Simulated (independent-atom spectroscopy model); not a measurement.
## TiGeRh: ion backscattering

Material: TiGeRh, density 8.278 g/cm³ (from a DFT-relaxed cell). Calculated for a thin film: kinematic factor at the mean atomic weight, Rutherford cross section in the laboratory frame with L'Ecuyer screening, area = atoms × cross section. Energy loss, isotope splitting and nuclear resonances are left out, resolution is ideal, and atoms about as light as the ion give no peak.

Input settings:

```yaml
task: "rbs"
elements: ["Ti", "Ge", "Rh"]
counts: [1, 1, 1]
density: 8.278   # g/cm^3
ion: "H"
ion_energy: 0.2   # MeV
scattering_angle: 165   # deg
```

Conditions: 0.2 MeV ¹H ions, scattering angle 165°.

```
energy (keV)  assignment  relative intensity  kinematic factor  cross section (b/sr)
       184.1          Ti                24.5            0.9206                  16.0
       189.4          Ge                51.3            0.9469                  33.5
       192.4          Rh               100.0            0.9622                  65.2
```

Task: How do the shares of the listed intensity compare with the atomic fractions?

Result: Rh: 56.9 % of the intensity, 33.3 % of the atoms; Ge: 29.2 % of the intensity, 33.3 % of the atoms; Ti: 13.9 % of the intensity, 33.3 % of the atoms. The Rutherford cross section grows roughly as Z².
